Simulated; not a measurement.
La2Y2O: a bulk modulus from differences

The structure comes from a generated guess, relaxed at this level; another structure or a mixture of phases may lie lower.

Method: DFT PBE, scalar-relativistic, plane waves, PAW. Cutoff 420 eV, Γ-centred 8×8×8 mesh (5-atom cell), Gaussian smearing of 0.10 eV, no spin polarisation.

```cif
data_structure
_symmetry_space_group_name_H-M 'P 1'
_symmetry_Int_Tables_number 1
_cell_length_a 6.1687
_cell_length_b 6.1687
_cell_length_c 6.1687
_cell_angle_alpha 129.242
_cell_angle_beta 129.242
_cell_angle_gamma 74.621
_cell_volume 137.18
loop_
_atom_site_label
_atom_site_type_symbol
_atom_site_fract_x
_atom_site_fract_y
_atom_site_fract_z
_atom_site_occupancy
La1 La 0.00000 0.50000 0.50000 1
La2 La 0.50000 0.00000 0.50000 1
Y1 Y 0.76429 0.76429 0.00000 1
Y2 Y 0.23571 0.23571 0.00000 1
O1 O 0.00000 0.00000 0.00000 1
```

The cell was set to several volumes, with shape and atoms relaxed at each where symmetry leaves them free. Pressure is positive in compression, and energies count from the lowest row. No row has a gap on its mesh.

| row | V (Å³/atom) | P (GPa) | ΔE (meV/atom) |
| --- | --- | --- | --- |
| 1 | 24.145 | 7.54 | 70.0 |
| 2 | 24.968 | ? | ? |
| 3 | 25.791 | 3.25 | 15.7 |
| 4 | 26.614 | 1.53 | 3.7 |
| 5 | 27.437 | 0.01 | 0.0 |
| 6 | 28.260 | -1.30 | 3.6 |
| 7 | 29.083 | -2.39 | 13.3 |
| 8 | 30.181 | -3.61 | 34.2 |

Problem. Find B = −V·ΔP/ΔV from rows 4 and 6 and from rows 1 and 3, and from the two its slope B′ and its value B0 at zero pressure.

Solution. Rows 4 and 6 give −(26.614 + 28.260)/2 × (-1.30 − (1.53))/(28.260 − 26.614) = 47.2 GPa at a mean pressure of 0.11 GPa. Rows 1 and 3 give −(24.145 + 25.791)/2 × (3.25 − (7.54))/(25.791 − 24.145) = 65.1 GPa at a mean pressure of 5.39 GPa. So B′ = (65.1 − 47.2)/(5.39 − (0.11)) = 3.39 and B0 = 47.2 − 3.39 × (0.11) = 46.8 GPa. A third-order Birch–Murnaghan fit to all the energies gives B0 = 46.4 GPa and B′ = 3.9.

Problem. Estimate the pressure and energy of row 2.

Solution. From row 5, V0 = 27.437 × (1 + (0.01)/46.8) = 27.443 Å³/atom. Murnaghan's form P = (B0/B′)·[(V0/V)^B′ − 1] gives (46.8/3.39) × [(27.443/24.968)^3.39 − 1] = 5.21 GPa; the computed pressure is 5.26 GPa, so the estimate is off by -0.05 GPa. The work of compression from row 3, with the mean of the two pressures, gives ΔE = 15.7 + (5.21 + 3.25)/2 × (25.791 − 24.968)/160.2 × 1000 = 37.4 meV/atom (1 eV/Å³ = 160.2 GPa); the computed value is 37.3 meV/atom.

All volumes keep the k mesh of the relaxed cell. Symmetry constrained the relaxation, so the result can be a saddle point.

Timing: 9 of the runs behind this (inputs of 5 atoms; 1 unconverged or failed) lasted 65 s to 1.7 min of wall time each (median 70 s), on one thread of Arm Neoverse V2. For example: PBE cell relaxation, 66 s; PBE fixed-volume relaxation (7 runs), 65 to 92 s each. Launch command: `dft run input.yaml --threads 1 --pin off --max-ram 2560MiB --backend cpu --events-out ev --progress --plain --runs-dir out`. The times give a sense of scale, and aren't a controlled comparison. The hosts were shared with other jobs. The program was a development build.
